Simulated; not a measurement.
Question: LiNbO3 in space group R-3c (No. 167; Li on 6a, Nb on 6b, O on 18e) is relaxed with DFT-r²SCAN with PAW potentials. What lattice parameters of the conventional cell result?

Answer: a = 5.184 Å, c = 13.689 Å.

Question: Give the free coordinates with the occupied sites.

Answer: In one choice of origin and axes:

```tsv
atom	site	symmetry	x	y	z
Li	6a	32	0.0000	0.0000	0.2500
Nb	6b	-3.	0.0000	0.0000	0.0000
O	18e	.2	0.3784	0.3784	0.2500
```

Question: Is it a metal or does it have a gap at this level?

Answer: A gap of 2.98 eV, indirect.

The first step of the workflow began from a Materials Project structure, measured or hypothetical; the Crystallography Open Database files this formula in space group No. 167, but the cells were not matched. It is not the phase usual at ambient conditions (space group No. 161). The cell was relaxed with r²SCAN under the symmetry of its start. At this level the phase is dynamically unstable (imaginary phonons). No spin polarisation was allowed. Spin–orbit coupling is left out wherever it is not named.

Potentials: the earlier of the program's two PAW sets.
